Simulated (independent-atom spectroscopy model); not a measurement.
Simulated ion backscattering from a thin film (Rutherford cross sections with L'Ecuyer screening, mean atomic weights, no energy loss or resonances); ideal resolution, and atoms about as light as the ion give no peak. Conditions: 2 MeV ⁷Li ions, scattering angle 170°.

Task: Every element of the compound shows at least one peak. Which elements are present, and in what ratio?

| energy (keV) | relative intensity |
| --- | --- |
| 309 | 4.1 |
| 902 | 26.3 |
| 973 | 100.0 |

In this model the signal per atom, relative to the largest, is 0.124 for the peak at 309, 0.790 for the peak at 902, 1.00 for the peak at 973.

Result: K₃ClO. Assignments: 309 O, 902 Cl, 973 K. Intensity over signal per atom gives O 4.1/0.124 ≈ 33, Cl 26.3/0.790 ≈ 33, K 100.0/1.00 ≈ 100, in the ratio 1 : 1 : 3.
